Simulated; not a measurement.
Formation energies at 0 K from r²SCAN in a plane-wave PAW code, against the elements in the same set-up, with no fitted corrections:

| phase | ΔH_f (eV/atom) |
|---|---|
| ScIn2, Cmmm (Sc on 4j, In on 4i, In on 2c, In on 2a) | -0.480 |
| ScIn, L1₀ or tetragonal B2 | -0.575 |
| Sc3In, P6_3/mmc (Sc on 6h, In on 2c) | -0.363 |
| ScIn3, Cu3Au type | -0.408 |

Task: Is ScIn3, Cu3Au type stable against these phases and the elements?

Result: The lowest competing mixture is 0.75 ScIn2 + 0.25 In (fractions of atoms) at -0.360 eV/atom, so it lies 47 meV/atom below it and is stable within this set. The full set behind this holds at least three quarters of the ordered compounds of these elements in the selection from the Crystallography Open Database that was checked; others could change the result.

Spin orders computed, not proven ground states: ScIn, L1₀ or tetragonal B2 antiferromagnetic. Standing as an ambient phase not checked: ScIn3, Cu3Au type; ScIn2, Cmmm (Sc on 4j, In on 4i, In on 2c, In on 2a); ScIn, L1₀ or tetragonal B2; Sc3In, P6_3/mmc (Sc on 6h, In on 2c). Perhaps ordered models of mixed-site phases: ScIn2, Cmmm (Sc on 4j, In on 4i, In on 2c, In on 2a). All cells were relaxed under the symmetry of their starts (and spin orders); stability against distortions was not tested throughout. Cells of antiferromagnets are given as chemical subcells. Rows with no word on spin ran without spin polarisation. Scalar-relativistic: spin–orbit coupling is off unless named, which matters more the heavier the elements.

Potentials: the later of the program's two PAW sets.

Formation energies count from the lowest solids of the elements computed at the same level, not from gases.
